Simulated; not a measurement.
Zr2C in space group P4/nmm (No. 129; Zr on 2a, Zr on 2c, C on 2c), DFT-PBEsol with PAW potentials, all energies at zero smearing, with the estimated change up to a 700 eV cutoff added, with one set of potentials and settings (totals compare only within such a set). Cell of 6 atoms (4 Zr, 2 C): -17008.107 eV.

| element | reference phase | E (eV/atom) |
|---|---|---|
| Zr | Cmmm, 3 atoms in the cell | -4128.6684 |
| C | P6_3/mmc, 4 atoms in the cell | -246.6953 |

Formation energy per atom, worked out: (-17008.107 − 4×(-4128.6684) − 2×(-246.6953))/6 = -0.007 eV/atom (-1 kJ per mol of atoms), at 0 K, without zero-point energy or fitted corrections.

The cell is a constructed one: a structure type filled with these elements; neither database checked (COD, Materials Project) lists it. Whether it is the stable phase at ambient conditions was not checked. Symmetry was held in the PBEsol relaxation; of distortions, only those at the zone centre were tested. The run is not spin-polarised. The references are the lowest solids computed at this level, not always the standard phases.

Potentials: the earlier of the program's two PAW sets. The files were generated under PBE; for other functionals the program regenerates the frozen cores, and for LDA and PBEsol the local potential too.
